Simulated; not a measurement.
In plane-wave PAW PBEsol, AlAs in the wurtzite structure (P6_3mc) relaxes to a = 4.004 Å, c = 6.579 Å. Al has 4 nearest neighbours from 2.45 Å (tetrahedral); As has 4 nearest neighbours from 2.45 Å (tetrahedral). Its formation energy from the elements is -42 kJ/mol-atom, with no fitted shifts.

It is gapped at this level: 1.62 eV (indirect). The valence maximum lies at Γ and the conduction minimum on the L–M line, 26 % of the way from L (6 equivalent valleys). HSE06 on the same cell gives 2.40 eV. Gap from PBEsol with spin–orbit coupling: 1.52 eV. The electron mass is 0.19, 0.22, 3.1 mₑ (principal values).

An equation-of-state fit gives a bulk modulus of 720 kbar. The relaxed-ion elastic constants in GPa are C11 = 128, C12 = 50.4, C13 = 36.3, C33 = 147, C44 = 31.0. The elastic constants imply a Debye temperature near 375 K. Perturbation theory gives ε∞ = 9.36 (xx = yy), 10.2 (zz). Born charges are Al +2.16, As -2.16 e. Bader charges are Al +1.96, As -1.96 e.

The workflow started from a Materials Project entry (that database holds measured and hypothetical structures alike); the Crystallography Open Database copy checked does not list it. It is not the phase usual at ambient conditions (space group No. 216). The PBEsol relaxation kept the symmetry of its start; whether a distortion lowers the energy is not shown. The references are the lowest solids computed at this level, not always the standard phases. Scalar-relativistic: spin–orbit coupling is off unless named, which matters more the heavier the elements.

Potentials: the later of the program's two PAW sets.
